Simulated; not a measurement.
Li₂S:
```
Li2S
1.0
    0.00000     2.82723     2.82723
    2.82723     0.00000     2.82723
    2.82723     2.82723     0.00000
Li S
2 1
Direct
  0.25000   0.25000   0.25000
  0.75000   0.75000   0.75000
  0.00000   0.00000   0.00000
```

Cartesian axes are those of the cell as given.

Question: Give the high-frequency dielectric tensor and the Born effective charge tensors of the independent atoms from DFPT, PBEsol in a plane-wave PAW code.

Answer: 
ε∞:
```
3.96  0.00  0.00
0.00  3.96  0.00
0.00  0.00  3.96
```
Z* of atom 1 (Li), rows: field, columns: displacement, in e:
```
0.93  0.00  0.00
0.00  0.93  0.00
0.00  0.00  0.93
```
Z* of atom 3 (S), rows: field, columns: displacement, in e:
```
-1.87   0.00   0.00
 0.00  -1.87   0.00
 0.00   0.00  -1.87
```

Space group Fm-3m (anti-fluorite). The cell was relaxed with PBEsol under the symmetry of its start.

Potentials: the later of the program's two PAW sets.
